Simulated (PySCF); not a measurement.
A molecule has these computed properties:

highest occupied level (M06-2X/def2-TZVP, PySCF; gas phase, geometry PBE0-D3(BJ)/def2-SVP): -8.93 eV
mean static polarisability (M06-2X/def2-TZVP, PySCF; gas phase, geometry PBE0-D3(BJ)/def2-SVP): 87.7 bohr³
highest occupied level (PBE/def2-TZVP, PySCF; gas phase, geometry PBE0-D3(BJ)/def2-SVP): -6.72 eV
orbital gap (PBE/def2-TZVP, PySCF; gas phase, geometry PBE0-D3(BJ)/def2-SVP): 5.07 eV
orbital gap (M06-2X/def2-TZVP, PySCF; gas phase, geometry PBE0-D3(BJ)/def2-SVP): 8.91 eV
dipole moment (M06-2X/def2-TZVP, PySCF; gas phase, geometry PBE0-D3(BJ)/def2-SVP): 0.66 D
dipole moment (PBE/def2-TZVP, PySCF; gas phase, geometry PBE0-D3(BJ)/def2-SVP): 0.56 D
mean static polarisability (PBE/def2-TZVP, PySCF; gas phase, geometry PBE0-D3(BJ)/def2-SVP): 92.3 bohr³

Q: Identify it.
A) C6H4Cl (SMILES Clc1c[c]ccc1, multiplicity 2)
B) CH4Cl2OSi2 (SMILES Cl[Si]1(Cl)CO[SiH2]1)
C) C3H3BFNO (SMILES FB1N=CC=CO1)
D) C4H5BO2 (SMILES C=C1C=COB1O)

A: B, CH4Cl2OSi2 (SMILES Cl[Si]1(Cl)CO[SiH2]1). The others differ: C3H3BFNO (SMILES FB1N=CC=CO1) has dipole moment 3.94 D (PBE/def2-TZVP, PySCF; gas phase, geometry B3LYP-D3(BJ)/def2-SVP) and mean static polarisability 55.7 bohr³ (PBE/def2-TZVP, PySCF; gas phase, geometry B3LYP-D3(BJ)/def2-SVP); C6H4Cl (SMILES Clc1c[c]ccc1, multiplicity 2) has dipole moment 1.35 D (PBE/def2-TZVP, PySCF; gas phase, geometry B3LYP-D3(BJ)/def2-SVP) and mean static polarisability 79.7 bohr³ (PBE/def2-TZVP, PySCF; gas phase, geometry B3LYP-D3(BJ)/def2-SVP); C4H5BO2 (SMILES C=C1C=COB1O) has orbital gap 3.11 eV (PBE/def2-TZVP, PySCF; gas phase, geometry B3LYP-D3(BJ)/def2-SVP) and orbital gap 7.03 eV (M06-2X/def2-TZVP, PySCF; gas phase, geometry B3LYP-D3(BJ)/def2-SVP).
